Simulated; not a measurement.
GaN:
```
GaN
1.0
    5.47050     0.00000     0.00000
    0.00000     5.47050     0.00000
    0.00000     0.00000     3.18330
Ga N
4 4
Direct
  0.32060   0.67940   0.00000
  0.67940   0.32060   0.00000
  0.82060   0.82060   0.50000
  0.17940   0.17940   0.50000
  0.31751   0.31751   0.00000
  0.68249   0.68249   0.00000
  0.18249   0.81751   0.50000
  0.81751   0.18249   0.50000
```

Relaxed with PBEsol. Independent-particle spectrum: no excitons, no local fields, no scissors shift; 0.1 eV broadening; ε₁ of the summed bands alone.

Question: Tabulate the dielectric function from PBEsol in a plane-wave PAW code.

Answer: 

```tsv
E (eV)	ε₁ xx	ε₂ xx	ε₁ zz	ε₂ zz
0.0	5.75	0.00	5.73	0.00
0.3	5.77	0.00	5.74	0.00
0.6	5.81	0.00	5.78	0.00
0.9	5.89	0.00	5.85	0.00
1.2	6.02	0.00	5.97	0.00
1.5	6.22	0.00	6.14	0.00
1.8	6.69	0.04	6.47	0.00
2.1	6.88	0.83	7.02	0.57
2.4	6.65	1.13	6.81	1.07
2.7	6.53	1.27	6.67	1.29
3.0	6.48	1.35	6.60	1.44
3.3	6.50	1.41	6.58	1.57
3.6	6.60	1.45	6.62	1.70
3.9	6.80	1.48	6.69	1.84
4.2	7.20	1.52	6.80	1.99
4.5	7.84	1.90	6.99	2.14
4.8	8.65	2.66	7.34	2.34
5.1	8.67	4.08	7.84	2.89
5.4	8.61	5.10	8.43	3.22
5.7	8.17	7.42	9.52	5.71
6.0	5.47	7.73	6.69	8.51
6.3	4.68	6.95	4.29	6.64
6.6	4.47	7.10	4.24	5.77
6.9	3.23	7.26	4.77	5.07
7.2	2.74	6.67	5.50	5.85
7.5	2.50	6.11	6.87	6.95
7.8	2.30	6.08	1.56	9.50
8.1	2.19	6.09	1.54	7.07
8.4	1.70	5.49	1.78	6.41
8.7	2.51	5.27	2.59	6.56
9.0	2.23	6.22	1.78	7.60
9.3	1.67	6.57	0.31	6.87
9.6	0.73	6.48	-0.92	6.22
9.9	-0.01	5.67	0.17	4.92
10.2	0.71	6.22	1.36	7.98
10.5	-0.60	6.63	-1.96	5.40
10.8	-1.87	6.14	-1.18	5.05
11.1	-2.50	4.98	-1.79	4.92
11.4	-2.45	3.80	-1.45	4.10
11.7	-1.65	3.29	-1.35	4.63
12.0	-1.71	3.50	-2.44	4.13
```

Question: From ε at 2.4 eV (xx: 6.65 + 1.13i), find n, k, the normal reflectivity and the absorption coefficient.

Answer: n = 2.59, k = 0.218, R = 20 %, α = 2kE/ħc = 53000 cm⁻¹.

With all bands, ε∞ without local fields is 5.92 (xx = yy), 5.89 (zz). DFPT, with local fields, gives 5.73 (xx = yy), 5.70 (zz).

Space group P4_2/mnm. The start of the workflow was typed in or built on a structure type; neither database checked (COD, Materials Project) lists it. It is not the phase usual at ambient conditions (space group No. 186, 216). The PBEsol relaxation kept the symmetry of its start; phonons on a q-mesh show no instability. Spin–orbit coupling is left out wherever it is not named.

Potentials: the earlier of the program's two PAW sets. The files were generated under PBE; for other functionals the program regenerates the frozen cores, and for LDA and PBEsol the local potential too.
